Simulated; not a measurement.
Si2Mo and its competing phases

These are results of DFT PBE, scalar-relativistic, plane waves, PAW, not measurements. Settings: cutoff 420 eV, Γ-centred meshes spaced at most about 0.3 Å⁻¹, and about 0.25 Å⁻¹ or finer for metals (2π included), Gaussian smearing. No spin polarisation.

Formation energies are uncorrected and refer to the elements' standard structures at the same level.

Temperature and zero-point effects are left out.

The competitors are the elements and 5 reference phases of this chemical system (from databases or known types: Si2Mo, Si2Mo3, Si3Mo5, SiMo, SiMo3), relaxed at the same level; other known phases may be missing.

The candidate was reached from: random cell.

```cif
data_structure
_symmetry_space_group_name_H-M 'P 1'
_symmetry_Int_Tables_number 1
_cell_length_a 5.2555
_cell_length_b 5.2555
_cell_length_c 4.0761
_cell_angle_alpha 90.000
_cell_angle_beta 90.000
_cell_angle_gamma 120.000
_cell_volume 97.50
loop_
_atom_site_label
_atom_site_type_symbol
_atom_site_fract_x
_atom_site_fract_y
_atom_site_fract_z
_atom_site_occupancy
Si1 Si 0.50000 0.00000 0.00000 1
Si2 Si 0.00000 0.50000 0.00000 1
Si3 Si 0.50000 0.50000 0.00000 1
Si4 Si 0.00000 0.00000 0.00000 1
Mo1 Mo 0.33333 0.66667 0.50000 1
Mo2 Mo 0.66667 0.33333 0.50000 1
```

Task: Where does it stand against these competitors?

Result: Not the lowest form: another structure of the same formula lies lower. Its formation energy is 0.295 eV/atom. The lowest competing phase at this composition is this:

```csv
phase,space group,source,share of atoms,ΔE_f (eV/atom)
Si2Mo,I4/mmm (No. 139),COD,1.0000,-0.494
```

The candidate lies 0.79 eV/atom above this phase. The candidate matches no cell in the subsets of the Crystallography Open Database and the Materials Project at hand. A phase this far over the hull is unlikely to be made.
